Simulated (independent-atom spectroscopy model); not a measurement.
**Electron backscattering and penetration of DyRh₂**

Material: DyRh₂, density 11.848 g/cm³ (from a cell in the Crystallography Open Database). Simulated by single-scattering Monte Carlo in a thick homogeneous target (6000 tracks per energy, so values carry statistical noise): Dirac partial-wave elastic cross sections of free atoms and continuous slowing down by the Joy-Luo formula, without straggling or secondary electrons. Tracks are followed down to 3 % of the beam energy or 100 eV, whichever is larger.

Beam tilt 60° from the normal.

```
beam (keV)  backscatter coefficient  mean exit energy / beam energy  depth holding 99 % of tracks (nm)  median deposition depth (nm)  radius holding 90 % of exits (nm)
         5                     0.57                            0.78                                 86                            20                                 50
        20                     0.59                            0.81                                720                           190                                410
        30                     0.60                            0.82                               1400                           370                                790
```

Run: 1.2 s of CPU time on 1 thread of Intel(R) Xeon(R) Processor @ 2.60GHz (shared host), peak memory 0.87 GiB.
